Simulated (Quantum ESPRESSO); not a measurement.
Ba₂H₂IBr, space group P4mm (No. 99):

```xyz
6
Lattice="4.6236 0.0000 0.0000 0.0000 4.6236 0.0000 0.0000 0.0000 7.9893" Properties=species:S:1:pos:R:3 pbc="T T T"
Ba     2.3118     0.0000     6.4781
Ba     0.0000     2.3118     1.3134
H      2.3118     2.3118    -0.0327
H      0.0000     0.0000    -0.0327
Br     0.0000     2.3118     5.4483
I      2.3118     0.0000     2.8041
```
The cell was made here from a computed Materials Project entry: one of 2 I replaced by Br, cell and atoms relaxed (PBE without dispersion, pw.x of a modified build of Quantum ESPRESSO, symmetry kept). The parent is BaHI in P4/nmm; whether this form has been observed was not checked. The swapped cell is a model, not a known phase. Stability against distortions was not tested.

| site | Wyckoff letter | site symmetry |
|---|---|---|
| Ba1 | b | 4mm |
| Ba2 | a | 4mm |
| H | c | 2mm |
| Br | a | 4mm |
| I | b | 4mm |

Cores are frozen. Against all-electron runs on small test molecules, this scheme's |Vzz| missed by −5 % on Br. Ba, I had no test against all-electron runs. Spin–orbit coupling is left out, a limit on Ba, I.

Task: Where does symmetry force the field gradient to vanish or to be axial, and what does a PBE PAW density (pw.x of Quantum ESPRESSO, JTH datasets) with the all-electron reconstruction of Petrilli and co-workers give?

Result: 
```tsv
site	by symmetry	Vzz (a.u.)	η_Q
Ba1	axial, η = 0 (an axis of order 3 or more)	0.360	0.00
Ba2	axial, η = 0 (an axis of order 3 or more)	0.588	0.00
H	η is free	under 0.02	–
Br	axial, η = 0 (an axis of order 3 or more)	-0.273	0.00
I	axial, η = 0 (an axis of order 3 or more)	0.180	0.00
```
